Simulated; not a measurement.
An input:

Input:
```yaml
crystal:
  lattice:
    - [4.5070467579, 0.0, 0.0]
    - [0.0, 4.5070467579, 0.0]
    - [0.0, 0.0, 4.5070467579]
  atoms:
    - { symbol: Cs, position: [0.0, 0.0, 0.0] }
    - { symbol: I, position: [0.5, 0.5, 0.5] }
kpoints:
  mp_grid: { grid: [6, 6, 6] }
  band_path:
    path:
      - [[0.0, 0.0, 0.0], [0.0, 0.5, 0.0], [0.5, 0.5, 0.0], [0.0, 0.0, 0.0], [0.5, 0.5, 0.5], [0.0, 0.5, 0.0]]  # Γ-X-M-Γ-R-X
      - [[0.5, 0.5, 0.5], [0.5, 0.5, 0.0]]  # R-M
      - [VBM, CBM]
    npoints: 18
basis: { xc_grid: 2 }
hamiltonian:
  xc: pbesol
  pseudopotentials: { kind: paw }
scf:
  n_extra_bands: 8
  convergence: { dr2_threshold: 0.0000000001 }
  occupations: { method: fixed }
checkpoint: { write: static.run }
output:
  forces: true
  stress: true
  eigenvalues: true
  cutoff_correction: 700 eV
  dos:
    e_range: [-15.0, 12.0]
    de: 0.05
    nscf_kmesh: { grid: [9, 9, 9] }
    projected: { site_lists: { cell: [Cs, I] } }
```

Q: How many symmetry operations and irreducible k-points will the run report?

A: 48 operations, 20 of 216 k-points.

Q: With a cutoff of 420 eV, how many plane waves at Γ?

A: 1791.

It took roughly 17 core-seconds on shared server cores.

Space group Pm-3m (CsCl type). The PBEsol relaxation kept the symmetry of its start. Scalar-relativistic: spin–orbit coupling is off unless named, which matters more the heavier the elements.

Potentials: the later of the program's two PAW sets.

The program is a plane-wave DFT code.
